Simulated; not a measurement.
AuCu3-type PaNi3

Computed with an electronic-structure code (plane waves, PAW, 420 eV cutoff): PBEsol, scalar-relativistic, collinear spin, 8×8×8 k-mesh, Gaussian smearing of 0.05 eV; PAW files: the program's generated set soft_2.

```
Pa Ni
1.0
     3.83662    0.00000    0.00000
     0.00000    3.83662    0.00000
     0.00000    0.00000    3.83662
Pa Ni
1 3
Direct
  0.00000 0.00000 0.00000
  0.00000 0.50000 0.50000
  0.50000 0.50000 0.00000
  0.50000 0.00000 0.50000
```

The cell came from substitution into a structure type; no database entry of this phase was matched, which doesn't show that none exists.

Magnetic state: ferromagnetic, site spin moments Pa 0.33; Ni 0.18 μB.

Cell and atoms are those of this level's equilibrium.

The cell has space group Pm-3m (read at 0.01 Å). In it the stress is 0.01, 0.01, 0.01, 0.00, 0.00, 0.00 GPa and the largest force component 0.000 eV/Å. Each change below starts from this cell, without further relaxation. Stress is in GPa, positive in compression, in the order xx, yy, zz, yz, xz, xy; energies are counted from the cell above and are free energies with the smearing's entropy, which match forces and stress in a metal.

Question: What happens when atom 3 (Ni) is moved by 0.08 Å along y?

Answer: The energy changes by 18.7 meV per cell, and the force on it along the shift is -0.469 eV/Å (−F/u = 5.87 eV/Å²). Stress: 0.24, 0.25, 0.18, 0.00, 0.00, 0.00.
```
atom  Fx (eV/Å)      Fy     Fz
 Pa1      0.000   0.332  0.000
 Ni2      0.000   0.046  0.000
 Ni3      0.000  -0.469  0.000
 Ni4      0.000   0.091  0.000
```
In a harmonic crystal the energy would rise by −½F·u = ½ × 5.87 × 0.08² eV = 18.8 meV, which matches.

Question: What stress follows from an engineering strain of -1 % in xz, atoms carried along?

Answer: 0.00, 0.01, 0.00, 0.00, -0.94, 0.00 GPa; the energy changes by -1.7 meV per cell.
The stress changes with the wrong sign for a stable crystal (a clamped-atom constant of about -94 GPa), so the cell is unstable against this strain on this mesh; in a metal a finer mesh can change the sign.

These numbers lack spin–orbit coupling. The run wasn't fully tested for a lower electronic state. Site moments are of spin, integrated over atomic spheres. Only parallel moments were tried, so the real magnetic order may be another.

Run times: 3 timed runs behind this (inputs of 4 atoms) took 12 to 31 s of wall time each, on 4 threads (processor not recorded). The program was a development build.
